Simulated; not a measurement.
A run. Input:

Input:
```yaml
crystal:
  lattice:
    - [7.5800571058, 0.0, 0.0]
    - [0.0, 3.3988103539, 0.0]
    - [0.0, 0.0, 5.3490556646]
  atoms:
    - { symbol: Zr, position: [0.8306805668, 0.25, 0.1452004166] }
    - { symbol: Zr, position: [0.1693194332, 0.75, 0.8547995834] }
    - { symbol: Zr, position: [0.6693194332, 0.75, 0.6452004166] }
    - { symbol: Zr, position: [0.3306805668, 0.25, 0.3547995834] }
    - { symbol: O, position: [0.1105868686, 0.25, 0.1071059182] }
    - { symbol: O, position: [0.8894131314, 0.75, 0.8928940818] }
    - { symbol: O, position: [0.3894131314, 0.75, 0.6071059182] }
    - { symbol: O, position: [0.6105868686, 0.25, 0.3928940818] }
    - { symbol: O, position: [0.3585522657, 0.75, 0.1280423142] }
    - { symbol: O, position: [0.6414477343, 0.25, 0.8719576858] }
    - { symbol: O, position: [0.1414477343, 0.25, 0.6280423142] }
    - { symbol: O, position: [0.8585522657, 0.75, 0.3719576858] }
kpoints:
  mp_grid: { grid: [4, 8, 5] }
basis: { xc_grid: 2 }
hamiltonian:
  xc: lda
  pseudopotentials: { kind: paw }
scf:
  occupations: { method: gaussian, width: 0.01 }
relax:
  f_tol: 0.002
  max_steps: 60
  cell: { stress_tol: 0.03 }
output: { eigenvalues: true }
```

Output (shortened):

```
Pseudopotential: Zr, paw, valence charge 12
Pseudopotential: O, paw, valence charge 6
Functional definition: SPW92
Crystal: 12 atoms, lattice volume = 137.809 Å³
Basis set: ecut = 420 eV, 2703 PW (Γ), exchange–correlation on 108×48×72 points (8 copies of the dense FFT grid, shifted against one another)
Bands: 60, of which v1, the nominal top of the filled ones, is band 48 counted from 1 (47 counted from 0)
Symmetry: 8 space group operations
Space group: Pnma (ITA 62), of the structure as read, at distance tolerance 5.2e-5 Å
k-points: 45 of 160
SCF iter   1: F=—  HF=-20774.390251 eV  |F-HF|=—  |Δ(HF+E_count)|=         —  Δρ=1.84e-2  dr2=4.20e-1  ethr=1.77e-3  ⟨swp⟩=6.0  Hψ=10216  notcnv=0  defer=14
preconditioner: auto → Resta (q_TF=auto, 2.569 Å⁻¹)
SCF iter   2: F=—  HF=-20774.293658 eV  |F-HF|=—  |Δ(HF+E_count)|=   9.66e-2  Δρ=5.92e-3  dr2=2.23e-2  ethr=4.38e-4  ⟨swp⟩=2.1  Hψ=4685  notcnv=0  defer=214
SCF iter   3: F=—  HF=-20774.288465 eV  |F-HF|=—  |Δ(HF+E_count)|=   5.19e-3  Δρ=2.54e-3  dr2=4.92e-3  ethr=2.33e-5  ⟨swp⟩=2.0  Hψ=4038  notcnv=0  defer=214
SCF iter   4: F=—  HF=-20774.287352 eV  |F-HF|=—  |Δ(HF+E_count)|=   1.11e-3  Δρ=7.83e-4  dr2=7.69e-4  ethr=5.13e-6  ⟨swp⟩=2.2  Hψ=3823  notcnv=0  defer=214
SCF iter   5: F=—  HF=-20774.287192 eV  |F-HF|=—  |Δ(HF+E_count)|=   1.60e-4  Δρ=1.75e-4  dr2=4.26e-5  ethr=8.01e-7  ⟨swp⟩=2.0  Hψ=3660  notcnv=0  defer=214
SCF iter   6: F=—  HF=-20774.287195 eV  |F-HF|=—  |Δ(HF+E_count)|=   3.14e-6  Δρ=3.79e-5  dr2=1.99e-6  ethr=4.44e-8  ⟨swp⟩=2.0  Hψ=3523  notcnv=0  defer=214
SCF iter   7: F=-20774.287195 eV  HF=-20774.287195 eV  |F-HF|=1.60e-8  |Δ(HF+E_count)|=   3.06e-7  Δρ=8.08e-6  dr2=7.35e-8  ethr=1.04e-10  ⟨swp⟩=10.1  Hψ=12481  notcnv=0
SCF 1 converged in 7 iterations: F = -20774.287195 eV  dr2 = 7.35e-8
relax step   1: F+E_penalty+E_count = -20774.28719515 eV  Δ(F+E_penalty+E_count) = +0.000e0 eV  max|allowed force component| = 1.549e-3 eV/Å  Δτ_max = 0.0000 Å  P = -0.017 GPa  Ω = 137.809 Å³  (7 SCF iters, dr2 threshold 1.00e-7 eV, accepted)
Crystal: 12 atoms, lattice volume = 137.809 Å³
iter 1 solved again at ethr=6.13e-9 eV; its pass at ethr=3.10e-3 eV (dr2=5.88e-6 eV) is discarded
SCF iter   1: F=—  HF=-20774.287195 eV  |F-HF|=—  |Δ(HF+E_count)|=         —  Δρ=8.12e-6  dr2=7.43e-8  ethr=6.13e-9  ⟨swp⟩=4.8  Hψ=20038  notcnv=0
preconditioner: auto → Resta (q_TF=auto, 2.569 Å⁻¹)
SCF iter   2: F=—  HF=-20774.287195 eV  |F-HF|=—  |Δ(HF+E_count)|=   1.09e-8  Δρ=4.30e-6  dr2=2.43e-8  ethr=7.74e-11  ⟨swp⟩=2.0  Hψ=3699  notcnv=0
SCF iter   3: F=—  HF=-20774.287195 eV  |F-HF|=—  |Δ(HF+E_count)|=   1.32e-8  Δρ=2.63e-6  dr2=8.80e-9  ethr=2.53e-11  ⟨swp⟩=2.0  Hψ=3637  notcnv=0
SCF iter   4: F=—  HF=-20774.287195 eV  |F-HF|=—  |Δ(HF+E_count)|=   2.44e-9  Δρ=3.73e-7  dr2=1.62e-10  ethr=9.17e-12  ⟨swp⟩=2.0  Hψ=3772  notcnv=0
SCF iter   5: F=-20774.287195 eV  HF=-20774.287195 eV  |F-HF|=1.09e-11  |Δ(HF+E_count)|=    0.00e0  Δρ=1.21e-7  dr2=1.76e-11  ethr=1.00e-12  ⟨swp⟩=4.1  Hψ=8598  notcnv=0
SCF 2 converged in 5 iterations: F = -20774.287195 eV  dr2 = 1.76e-11
relax step   2: F+E_penalty+E_count = -20774.28719516 eV  Δ(F+E_penalty+E_count) = -1.512e-8 eV  max|allowed force component| = 1.579e-3 eV/Å  Δτ_max = 0.0000 Å  P = -0.016 GPa  Ω = 137.809 Å³  stress off target by 2.20e-2 GPa  SCF on the basis re-selected at …
basis re-selected at this cell: Δ(F+E_penalty+E_count) = -1.512e-8 eV, ΔP = +0.000 GPa vs the last step
the relaxation is at rest under the 8 symmetry operations that the run kept from its start: a minimum is not shown …
SCF converged after 5 iterations
Stability not checked: this state was not tested for a lower state beside it, because too few of the mixer's solves of this state at the end of the SCF gave a …
Free energy (F): -20774.287195 eV
Harris-Foulkes:  -20774.287195 eV  (|F-HF|=1.09e-11)
Internal energy: -20774.287195 eV  (E = F + TS)
E sigma→0 (E₀):  -20774.287195 eV
Fermi energy:    12.346616 eV
--- Per-component energies (eV) ---
  E_band       = -361.913080
  E_kinetic    = 2750.816332
  E_local      = -5163.438423  (includes V_loc(G=0)·N_el)
  E_nonlocal   = 718.476516
  E_hartree    = 1738.951226
  E_xc         = -1233.075953
  E_vxc        = -1522.792647  (∫ρ·V_xc dr)
  E_paw        = -12569.912657  (= ΣΔE_a)
  E_vpaw       = -622.897726  (= ΣTr[D̂ρ^β])
  E_aug_tail   = 0.020325  (compensation charges beyond the density's cutoff)
  E_ewald      = -7018.381536
  E_core_change = 2.256976  (= ΣΔE_core)
  E_smearing   =  0.000000  (= −TS)
  E_closure    = 0.000000  (closes the sum)
  Σ components = -20774.287195   (vs F -20774.287195, Δ=0.00e0)
  [band-id]    e_kinetic+e_local+e_nonlocal+2·e_hartree+e_vxc+e_vpaw+e_augmentation_tail = -361.913171   (vs E_band -361.913080, Δ=-9.10e-5)
--- Forces (eV/Å), atoms counted from 1 ---
  atom   1  Zr    -0.00006347     0.00000000     0.00018662
  atom   2  Zr     0.00006347     0.00000000    -0.00018662
  atom   3  Zr     0.00006347     0.00000000     0.00018662
  atom   4  Zr    -0.00006347     0.00000000    -0.00018662
  atom   5  O     -0.00157912     0.00000000    -0.00039959
  atom   6  O      0.00157912     0.00000000     0.00039959
  atom   7  O      0.00157912     0.00000000    -0.00039959
  atom   8  O     -0.00157912     0.00000000     0.00039959
  atom   9  O     -0.00072730     0.00000000    -0.00088528
  atom  10  O      0.00072730     0.00000000     0.00088528
  atom  11  O      0.00072730     0.00000000    -0.00088528
  atom  12  O     -0.00072730     0.00000000     0.00088528
  max |Σ_I F_I| component: 2.17e-19 eV/Å
--- Stress (GPa, compression-positive) ---
       -0.010279       0.000000       0.000000
        0.000000      -0.016609       0.000000
        0.000000       0.000000      -0.021979
  P = ⅓ Tr σ = -0.0163 GPa (-0.163 kbar)
--- Band table (eV; the first three rows and the last of 45) ---
  k-point 0: bands = ["-36.7489", "-36.7160", "-36.6733", "-36.6515", "-15.6282", "-15.5381", "-15.2425", "-15.0559", "-15.0242", "-14.8375", "-14.7743", "-14.7690", "-14.6984", "-14.6711", "-14.6571", "-14.6162", "-7.0374", "-6.1025", "-5.8499", "-5.4289", …
  k-point 1: bands = ["-36.7418", "-36.7098", "-36.6806", "-36.6576", "-15.6082", "-15.4722", "-15.2039", "-15.1795", "-14.9601", "-14.8218", "-14.7794", "-14.7660", "-14.7547", "-14.6871", "-14.6700", "-14.6311", "-6.8829", "-6.0801", "-5.8876", "-5.5333", …
  k-point 2: bands = ["-36.7230", "-36.6997", "-36.6937", "-36.6737", "-15.5284", "-15.3834", "-15.2985", "-15.0787", "-15.0323", "-14.8869", "-14.7804", "-14.7461", "-14.7289", "-14.7177", "-14.7170", "-14.6698", "-6.4889", "-6.0680", "-5.9880", "-5.7985", …
  k-point 44: bands = ["-36.6644", "-36.6644", "-36.6644", "-36.6644", "-15.5503", "-15.5503", "-15.5503", "-15.5503", "-14.9653", "-14.9653", "-14.9653", "-14.9653", "-14.7959", "-14.7959", "-14.7959", "-14.7959", "-5.8371", "-5.8371", "-5.8371", "-5.8371", …
--- Relaxed structure (1 steps of the walk, 1 accepted, 1 SCFs on fresh bases) ---
  F+E_penalty+E_count = -20774.28719516 eV   max|allowed force component| = 1.579e-3 eV/Å   (the final SCF, on the basis selected at the relaxed cell)
  cell:  # Å, volume = 137.8087 Å³
    - [7.5800571058, 0.0, 0.0]
    - [0.0, 3.3988103539, 0.0]
    - [0.0, 0.0, 5.3490556646]
  atoms:
    - { symbol: Zr, position: [0.8306805668000001, 0.25000000000000006, 0.1452004166] }
    - { symbol: Zr, position: [0.1693194332, 0.7500000000000001, 0.8547995834] }
    - { symbol: Zr, position: [0.6693194332, 0.7500000000000001, 0.6452004166000002] }
    - { symbol: Zr, position: [0.3306805668, 0.25000000000000006, 0.3547995834] }
    - { symbol: O, position: [0.11058686860000001, 0.25000000000000006, 0.1071059182] }
    - { symbol: O, position: [0.8894131314000001, 0.7500000000000001, 0.8928940818] }
    - { symbol: O, position: [0.3894131314, 0.7500000000000001, 0.6071059182000001] }
    - { symbol: O, position: [0.6105868686, 0.25000000000000006, 0.3928940818] }
    - { symbol: O, position: [0.3585522657, 0.7500000000000001, 0.1280423142] }
    - { symbol: O, position: [0.6414477343, 0.25000000000000006, 0.8719576858000001] }
    - { symbol: O, position: [0.1414477343, 0.25000000000000006, 0.6280423142000001] }
    - { symbol: O, position: [0.8585522657000001, 0.7500000000000001, 0.3719576858] }
```

Cost: around 50 core-seconds (rough) on shared cores.

The workflow started from a Materials Project entry (that database holds measured and hypothetical structures alike); the Crystallography Open Database copy checked does not list it. It is not the phase usual at ambient conditions (space group No. 14). Symmetry was held in the LDA relaxation; whether a distortion lowers the energy is not shown. The run is not spin-polarised. Scalar-relativistic: spin–orbit coupling is off unless named, which matters more the heavier the elements.

Potentials: the later of the program's two PAW sets.

The program is a plane-wave DFT code.
